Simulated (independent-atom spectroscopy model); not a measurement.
## Electron backscattering and penetration of YbMgAu

Material: YbMgAu, density 9.411 g/cm³ (from a cell in the Crystallography Open Database). Monte Carlo simulation with 6000 electron tracks, free-atom Dirac elastic cross sections and the Joy-Luo stopping power; no straggling, secondaries or channelling.

Beam tilt 0° from the normal.

```
beam (keV)  backscatter coefficient  mean exit energy / beam energy  depth holding 99 % of tracks (nm)  median deposition depth (nm)  radius holding 90 % of exits (nm)
         5                     0.43                            0.76                                140                            39                                 63
        15                     0.46                            0.76                                690                           190                                350
        30                     0.47                            0.77                               2000                           560                                990
```

Run: 1.3 s of CPU time on 1 thread of Intel(R) Xeon(R) Processor @ 2.60GHz (shared host), peak memory 0.87 GiB.
